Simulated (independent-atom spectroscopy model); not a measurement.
## CaTbEuNbO₆: X-ray fluorescence

Material: CaTbEuNbO₆, density 6.442 g/cm³ (from a DFT-relaxed cell). Simulated primary fluorescence of a thick homogeneous sample (Sherman equation, xraylib cascade cross sections); no secondary enhancement or detector response. Only a fixed set of main lines is modelled (Kα, Kβ; from Sc Lℓ, Lη, Lα, Lβ1-4,6,15, Lγ1-3; from Gd Mα and Mβ, which are rough), and Siegbahn partners within 80 eV are merged at their weighted mean. Lines under 1 keV or 0.3 % are left out.

Conditions: 40 keV photons, incidence 60°, take-off 40° from the surface.

```tsv
energy (keV)	assignment	relative intensity	depth (μm)
5.843	Eu Lα1,2	2.3	4.1
6.269	Tb Lα1,2	3.4	4.9
6.438	Eu Lβ4	0.56	5.3
6.457	Eu Lβ1	1.9	5.3
6.571	Eu Lβ3	0.85	5.6
6.844	Eu Lβ2,15	0.57	6.2
6.940	Tb Lβ4	1.1	6.4
6.977	Tb Lβ1	3.0	6.5
7.097	Tb Lβ3	1.1	4.6
7.367	Tb Lβ2,15	0.59	5.0
7.484	Eu Lγ1	0.33	5.2
8.105	Tb Lγ1	0.31	3.9
8.413	Tb Lγ2,3	0.37	3.8
16.521	Nb Kα2	51.6	19
16.615	Nb Kα1	100.0	19
18.617	Nb Kβ1,3	33.2	25
18.952	Nb Kβ2	5.1	26
```

The depth is the 1/e sampling depth of each line in this geometry.

No peak is listed for Ca, O: its lines are not excited, lie outside the range or fall under the cut.
